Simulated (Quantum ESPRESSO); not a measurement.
```
CdKF3
1.0
    4.42591     0.00000     0.00000
    0.00000     4.42591     0.00000
    0.00000     0.00000     4.29445
K Cd F
1 1 3
Direct
  0.00000   0.00000   0.00000
  0.50000   0.50000   0.50000
  0.00000   0.50000   0.50000
  0.50000   0.00000   0.50000
  0.50000   0.50000   0.00000
```
The cell was made here from a computed Materials Project entry: strained by -2 % along the cube axis and by +1 % across it, atoms relaxed (PBE without dispersion, pw.x of a modified build of Quantum ESPRESSO, symmetry kept). The parent is KCdF3 in Pm-3m; whether this form has been observed was not checked. Stability against distortions was not tested.

A lattice sum over point charges, one formal value an element (K +1, Cd +2, F -1), with no Sternheimer factor, costs far less than a self-consistent run. Taken along the main axis of each site's self-consistent tensor, it gives:

| site | V along that axis, point charges (a.u.) |
|---|---|
| Cd (atom 2) | -0.005 |
| F1 (atoms 3, 4) | 0.071 |
| F2 (atom 5) | 0.084 |

How do the values of PBE PAW (JTH datasets; density from pw.x of Quantum ESPRESSO, gradients reconstructed from it by a script) compare?


```tsv
site	Vzz, PAW (a.u.)	PAW over point charges
Cd	-0.308	59
F1	0.833	12
F2	0.924	11
```
  Cores are frozen. Against all-electron runs on small test molecules, this scheme's |Vzz| missed by −6 to +4 % (−29 % in KF) on F. Cd had no test against all-electron runs.
